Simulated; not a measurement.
**¹¹⁹Sn Mössbauer parameters in Mn3Sn**

Cell: a structure deposited in the COD, its atoms then relaxed with PBE in this cell.

```
Mn Sn
1.0
     5.67000    0.00000    0.00000
    -2.83500    4.91036    0.00000
     0.00000    0.00000    4.53000
Mn Sn
6 2
Direct
  0.83849 0.67697 0.25000
  0.16151 0.83849 0.75000
  0.32303 0.16151 0.25000
  0.16151 0.32303 0.75000
  0.83849 0.16151 0.25000
  0.67697 0.83849 0.75000
  0.33333 0.66667 0.25000
  0.66667 0.33333 0.75000
```

Atoms are numbered from 1 in the order listed; like atoms form one site, named after its first atom.

All values are calculated (DFT, r2SCAN, plane waves and PAW, scalar-relativistic, collinear spin, 500 eV cutoff, Γ-centred 7×7×7 k-points, Fermi–Dirac smearing 0.05 eV), not measured. Start moments as typed (μB): 4 -4 4 -4 4 -4 0 0 by atom.

Isomer shifts (against SnO₂) follow from the electron density at the nucleus, δ = α(ρ − ρ₀), with α = 0.093 mm s⁻¹ a₀³ and ρ₀ = 183072.84 a₀⁻³ from a line fitted to 8 measured compounds at this level of theory (rms miss 0.14 mm/s). ΔE_Q = ½eQV_zz(1 + η²/3)^½ with Q = -0.132 b for the 23.9 keV state. B_c is the Fermi-contact field along the atom's own moment; orbital and dipolar fields are not included.

**Question.** Give the isomer shift and quadrupole splitting and contact field of each Sn site.

**Answer.** 

```tsv
site	atoms	first shell	ρ − ρ₀ (a₀⁻³)	δ (mm/s)	ΔE_Q (mm/s)	η	|m| (μB)	B_c (T)
Sn	7, 8	12 Mn at 2.82–2.84 Å	16.3	1.51	0.04	0.00	0.00	23.8
```

The shift of Sn is between ionic Sn(IV) and covalent tin.

At this cell the principal stresses reach 5 GPa in size with r2SCAN, which can matter for small gradients. Runs of this kind can end above the lowest electronic state. The program didn't check the stability of this electronic state in full, so a lower one may lie near. The run finds no gap above 0.1 eV (a metal, or nearly one), so the gradients can move by 10 % or more with the k-mesh. Without spin–orbit coupling (the program notes it for Sn) the gradients can shift by some per cent, and by up to a factor of two, as the program warns. With these PAW files V_zz is typically within 2 to 3 % of all-electron values, but misses above 10 % occur on Sn. The magnetic order is the one that the run reached from its start moments, not necessarily the measured one; the program found signs of a lower order.

The run took 4.7 min of wall time (4.7 min of CPU time) and 1.2 GiB at its peak, on 1 thread of Arm Neoverse V2 (aarch64; 8 cores open to the job, memory cap 3.0 GiB, no GPU), a shared host with a load of 0.3 a core.
